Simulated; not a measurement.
Data:

BaCd$_{2}$Sb$_{2}$:
```cif
data_BaCd2Sb2
_chemical_formula_sum 'Ba1 Cd2 Sb2'
_space_group_name_H-M_alt 'P 1'
_space_group_IT_number 1
_cell_length_a 4.86222
_cell_length_b 4.86222
_cell_length_c 8.14044
_cell_angle_alpha 90.000
_cell_angle_beta 90.000
_cell_angle_gamma 120.000
loop_
_space_group_symop_operation_xyz
  'x, y, z'
loop_
_atom_site_label
_atom_site_type_symbol
_atom_site_fract_x
_atom_site_fract_y
_atom_site_fract_z
_atom_site_occupancy
Ba1 Ba 0.00000 0.00000 0.00000 1
Cd1 Cd 0.66667 0.33333 0.63285 1
Cd2 Cd 0.33333 0.66667 0.36715 1
Sb1 Sb 0.66667 0.33333 0.26245 1
Sb2 Sb 0.33333 0.66667 0.73755 1
```

This is the PBE-relaxed structure.

Q: All from the unnamed program at the PBE level (PAW), unless another level is named. Predict the bulk modulus (Birch–Murnaghan fit).

A: 35.6 GPa.

Q: Give the highest zone-centre frequency.

A: 15.9 meV.

Space group P-3m1. The first step of the workflow began from a Materials Project structure, measured or hypothetical; the Crystallography Open Database copy checked does not list it. Whether it is the stable phase at ambient conditions was not checked. The PBE relaxation kept the symmetry of its start; of distortions, only those at the zone centre were tested. Scalar-relativistic: spin–orbit coupling is off unless named, which matters more the heavier the elements.

Potentials: the later of the program's two PAW sets.
